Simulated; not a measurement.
NbN:
```cif
data_N2Nb2
_chemical_formula_sum 'Nb2 N2'
_space_group_name_H-M_alt 'P63/mmc'
_space_group_IT_number 194
_space_group_name_Hall '-P 6c 2c'
_cell_length_a 2.93425
_cell_length_b 2.93425
_cell_length_c 5.86111
_cell_angle_alpha 90.000
_cell_angle_beta 90.000
_cell_angle_gamma 120.000
loop_
_atom_site_label
_atom_site_type_symbol
_atom_site_symmetry_multiplicity
_atom_site_Wyckoff_symbol
_atom_site_fract_x
_atom_site_fract_y
_atom_site_fract_z
_atom_site_occupancy
Nb1 Nb 2 a 0.00000 0.00000 0.00000 1
N1 N 2 d 0.66667 0.33333 0.25000 1
```

Relaxed with PBE.

Q: Which orbitals make up the states near the Fermi level in plane-wave PAW PBE?

A: Within 0.5 eV of the Fermi level: Nb 4d 86 %, N 2p 12 %. Projections are on Löwdin-orthogonalised atomic valence shells; empty p or d shells of many metals are not among them.

Q: Tabulate the density of states.

A: States/eV per cell of 4 atoms, in 0.25 eV bins, energy from the Fermi level.

| E (eV) | total | Nb 4d | N 2p | Nb 5s |
|---|---|---|---|---|
| -7.85 | 0.06 | 0.02 | 0.03 | 0.00 |
| -7.60 | 0.32 | 0.13 | 0.16 | 0.03 |
| -7.35 | 0.61 | 0.23 | 0.30 | 0.05 |
| -7.10 | 0.94 | 0.34 | 0.48 | 0.08 |
| -6.85 | 1.67 | 0.60 | 0.88 | 0.12 |
| -6.60 | 2.58 | 0.94 | 1.38 | 0.16 |
| -6.35 | 4.10 | 1.43 | 2.25 | 0.26 |
| -6.10 | 2.88 | 0.98 | 1.60 | 0.16 |
| -5.85 | 2.93 | 1.02 | 1.68 | 0.10 |
| -5.60 | 2.34 | 0.79 | 1.39 | 0.06 |
| -5.35 | 2.58 | 0.83 | 1.58 | 0.05 |
| -5.10 | 2.57 | 0.82 | 1.59 | 0.05 |
| -4.85 | 2.63 | 0.83 | 1.65 | 0.04 |
| -4.60 | 3.65 | 1.16 | 2.30 | 0.04 |
| -4.35 | 3.62 | 1.20 | 2.26 | 0.03 |
| -4.10 | 3.81 | 1.14 | 2.49 | 0.03 |
| -3.85 | 2.78 | 0.85 | 1.81 | 0.02 |
| -3.60 | 3.39 | 0.95 | 2.30 | 0.01 |
| -3.35 | 2.27 | 0.69 | 1.50 | 0.00 |
| -3.10 | 1.15 | 0.43 | 0.68 | 0.00 |
| -2.85 | 0.74 | 0.33 | 0.38 | 0.01 |
| -2.60 | 0.62 | 0.25 | 0.34 | 0.01 |
| -2.35 | 1.18 | 0.58 | 0.55 | 0.02 |
| -2.10 | 1.16 | 0.69 | 0.42 | 0.02 |
| -1.85 | 1.18 | 0.77 | 0.37 | 0.02 |
| -1.60 | 1.63 | 1.21 | 0.34 | 0.03 |
| -1.35 | 2.10 | 1.66 | 0.36 | 0.03 |
| -1.10 | 2.08 | 1.72 | 0.28 | 0.04 |
| -0.85 | 1.98 | 1.68 | 0.23 | 0.03 |
| -0.60 | 1.89 | 1.65 | 0.18 | 0.02 |
| -0.35 | 1.27 | 1.14 | 0.10 | 0.01 |
| -0.10 | 1.34 | 1.16 | 0.15 | 0.01 |
| 0.15 | 1.07 | 0.90 | 0.13 | 0.01 |
| 0.40 | 1.31 | 1.06 | 0.21 | 0.02 |
| 0.65 | 1.87 | 1.42 | 0.37 | 0.03 |
| 0.90 | 1.84 | 1.42 | 0.34 | 0.03 |
| 1.15 | 1.72 | 1.37 | 0.27 | 0.03 |
| 1.40 | 1.80 | 1.44 | 0.27 | 0.03 |
| 1.65 | 2.03 | 1.63 | 0.31 | 0.03 |
| 1.90 | 2.03 | 1.63 | 0.30 | 0.03 |
| 2.15 | 2.09 | 1.70 | 0.30 | 0.03 |
| 2.40 | 2.43 | 2.02 | 0.30 | 0.04 |
| 2.65 | 1.83 | 1.52 | 0.21 | 0.04 |
| 2.90 | 1.71 | 1.40 | 0.20 | 0.04 |
| 3.15 | 2.79 | 2.32 | 0.28 | 0.04 |
| 3.40 | 3.97 | 3.12 | 0.43 | 0.05 |
| 3.65 | 3.73 | 2.91 | 0.43 | 0.05 |
| 3.90 | 4.62 | 3.60 | 0.62 | 0.07 |

Space group P6_3/mmc (NiAs type). The first step of the workflow began from a Materials Project structure, measured or hypothetical; the Crystallography Open Database files this formula in space group No. 194, but the cells were not matched. It is not the phase usual at ambient conditions (space group No. 225). The cell was relaxed with PBE under the symmetry of its start; its stability against distortions is not shown here. No spin polarisation was allowed. Spin–orbit coupling is left out wherever it is not named.

Potentials: the later of the program's two PAW sets.
